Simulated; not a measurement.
A geometry of BaTiO3 away from equilibrium: step 2 of the relaxation of a generated cell, BaTiO3 built in the AFLOW prototype ABC3_hR10_167_a_b_e (as in LiNbO3). The numbers are results of PBEsol (plane waves to 420 eV, PAW, scalar-relativistic), not measurements. Γ-centred k-mesh 5×5×5 on the run's cell (coarser than for final values), Fermi–Dirac smearing 0.05 eV. The plane waves were selected for a different cell earlier on the path.

```yaml
crystal:
  lattice:
    - [2.86895, 1.65639, 4.75857]
    - [-2.86895, 1.65639, 4.75857]
    - [0.00000, -3.31278, 4.75857]
  atoms:
    - { symbol: Ba, position: [0.25000, 0.25000, 0.25000] }
    - { symbol: Ba, position: [0.75000, 0.75000, 0.75000] }
    - { symbol: Ti, position: [0.00000, 0.00000, 0.00000] }
    - { symbol: Ti, position: [0.50000, 0.50000, 0.50000] }
    - { symbol: O, position: [0.67528, 0.82472, 0.25000] }
    - { symbol: O, position: [0.25000, 0.67528, 0.82472] }
    - { symbol: O, position: [0.82472, 0.25000, 0.67528] }
    - { symbol: O, position: [0.32472, 0.17528, 0.75000] }
    - { symbol: O, position: [0.75000, 0.32472, 0.17528] }
    - { symbol: O, position: [0.17528, 0.75000, 0.32472] }
```

Task: Give the Cartesian forces on all atoms (eV/Å).

Result: 
| atom | Fx | Fy | Fz |
|---|---|---|---|
| Ba1 | 0.00 | 0.00 | 0.00 |
| Ba2 | 0.00 | 0.00 | 0.00 |
| Ti3 | 0.00 | 0.00 | 0.00 |
| Ti4 | 0.00 | 0.00 | 0.00 |
| O5 | 1.77 | 0.00 | 0.00 |
| O6 | -0.89 | 1.53 | 0.00 |
| O7 | -0.89 | -1.53 | 0.00 |
| O8 | -1.77 | 0.00 | 0.00 |
| O9 | 0.89 | -1.53 | 0.00 |
| O10 | 0.89 | 1.53 | 0.00 |

The path ends in Pm-3m (No. 221) (cubic perovskite type). No spin polarisation in the result.

The run could not lower the symmetry of its start; a shaken copy of this end point relaxes with PBEsol to R3m (No. 160), 4 meV/atom lower.

This is a high-temperature form of BaTiO3; at low temperature it distorts.
